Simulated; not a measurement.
Relaxed candidate structures of ZnCu₂SnSe₄:

**A**
```xyz
8
Lattice="-2.8819 2.8819 5.7622 2.8819 -2.8819 5.7622 2.8819 2.8819 -5.7622" Properties=species:S:1:pos:R:3 pbc="T T T"
Cu     0.0000     2.8819     2.8811
Sn     0.0000     0.0000     5.7622
Zn     0.0000     0.0000     0.0000
Cu     2.8819     0.0000     2.8811
Se     1.4956    -1.4956     7.3217
Se    -1.4956     1.4956     7.3217
Se     1.3864     1.3864    -1.5595
Se     1.4956     1.4956     4.2026
```

**B**
```
ZnCu2SnSe4
1.0
    5.44928     0.00000     0.00000
    0.00000     5.44928     0.00000
    0.00000     0.00000     5.50279
Cu Se Sn Zn
2 4 1 1
Direct
  0.50000   0.00000   0.76850
  0.00000   0.50000   0.76850
  0.00000   0.00000   0.26916
  0.50000   0.00000   0.26941
  0.00000   0.50000   0.26941
  0.50000   0.50000   0.26933
  0.00000   0.00000   0.76928
  0.50000   0.50000   0.76956
```

**C**
```
ZnCu2SnSe4
1.0
   -3.38662     3.38662     5.04930
    3.38662    -3.38662     5.04930
    3.38662     3.38662    -5.04930
Cu Se Sn Zn
2 4 1 1
Cartesian
  0.00000   0.00000   7.36429
  0.00000   0.00000   2.73431
  1.69331   1.69331   2.52465
  1.69331   1.69331  -2.52465
 -1.69331   1.69331   2.52465
  1.69331  -1.69331   2.52465
  0.00000   0.00000   0.00000
  0.00000   0.00000   5.04930
```

**D**
```
ZnCu2SnSe4
1.0
    3.81274     2.20128     4.20404
   -3.81274     2.20128     4.20404
    0.00000    -4.40257     4.20404
Cu Se Sn Zn
2 4 1 1
Direct
  0.41047   0.41047   0.41047
  0.61657   0.61657   0.61657
  0.23346   0.77152   0.52781
  0.52781   0.23346   0.77152
  0.77152   0.52781   0.23346
  0.80573   0.80573   0.80573
  0.20605   0.20605   0.20605
  0.99963   0.99963   0.99963
```

**E**
```xyz
8
Lattice="2.2275 1.2861 10.2426 -2.2275 1.2861 10.2426 0.0000 -2.5721 10.2426" Properties=species:S:1:pos:R:3 pbc="T T T"
Cu     0.0000     0.0000     9.7934
Cu     0.0000     0.0000    20.9345
Se     0.0000     0.0000    26.9883
Se     0.0000     0.0000     3.7395
Se     0.0000     0.0000     7.4372
Se     0.0000     0.0000    23.2907
Sn     0.0000     0.0000     0.0000
Zn     0.0000     0.0000    15.3639
```

Problem. Put the candidates in order of energy per atom, lowest first, for PBE (plane waves to 420 eV, PAW, scalar-relativistic).

Solution. A (reference), D (+0.48 eV/atom), B (+0.54 eV/atom), E (+0.59 eV/atom), C (+0.71 eV/atom)

The lowest structure calculated, I-4, tI16, is not among these; it lies under 0.01 eV/atom below the lowest of them.  1 generated cell of layers, chains or molecules, poorly bound without dispersion, is left out. Each run could gain symmetry but not lose that of its start, so entries can be saddle points. All of these are generated cells (placed on structure types, drawn at random, substituted or restacked) that were not matched to a known phase here. Energies are at zero temperature and pressure, without zero-point motion. No spin polarisation in the result.
